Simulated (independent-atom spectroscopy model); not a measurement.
Model calculation of the specular X-ray reflectivity by Parratt recursion with Névot-Croce roughness and Henke factors; no beam divergence or background; θ is the grazing angle of incidence, not 2θ. Photon energy 6930.3 eV (λ = 1.7890 Å).

Question: A film of HfN lies on Al₂O₃ (density 3.95 g/cm³, roughness 0.56 nm). What thickness, density and surface roughness give this curve?

(θ (°), log₁₀ R): (0.100, -0.02), (0.150, -0.02), (0.200, -0.03), (0.250, -0.04), (0.300, -0.06), (0.350, -0.07), (0.400, -0.10), (0.450, -0.14), (0.500, -0.20), (0.550, -0.33), (0.600, -0.60), (0.650, -1.14), (0.700, -1.99), (0.750, -1.80), (0.800, -1.57), (0.850, -1.59), (0.900, -1.77), (0.950, -2.12), (1.000, -2.73), (1.050, -3.60), (1.100, -2.98), (1.150, -2.65), (1.200, -2.56), (1.250, -2.63), (1.300, -2.83), (1.350, -3.19), (1.400, -3.85), (1.450, -5.73), (1.500, -4.00), (1.550, -3.60), (1.600, -3.48), (1.650, -3.50), (1.700, -3.66), (1.750, -3.94), (1.800, -4.44), (1.850, -5.39), (1.900, -5.13), (1.950, -4.59), (2.000, -4.39), (2.050, -4.35), (2.100, -4.44), (2.150, -4.63), (2.200, -4.95), (2.250, -5.41), (2.300, -5.74), (2.350, -5.52), (2.400, -5.30), (2.450, -5.22), (2.500, -5.24), (2.550, -5.36), (2.600, -5.56), (2.650, -5.83), (2.700, -6.10), (2.750, -6.21), (2.800, -6.15), (2.850, -6.08), (2.900, -6.07), (2.950, -6.14), (3.000, -6.27), (3.050, -6.44)

Answer: The curve was made with thickness 11.5 nm, density 13.7 g/cm³ and roughness 0.8 nm. In a fit the fringe spacing fixes the thickness, the fringe contrast, and the critical angle where the film's is the higher one, the density, and the decay at high angle the roughness. Three successive clear minima on this grid, from 1.85° to 2.75°, give λ/(2Δsin θ) ≈ 11 nm without a refraction correction.
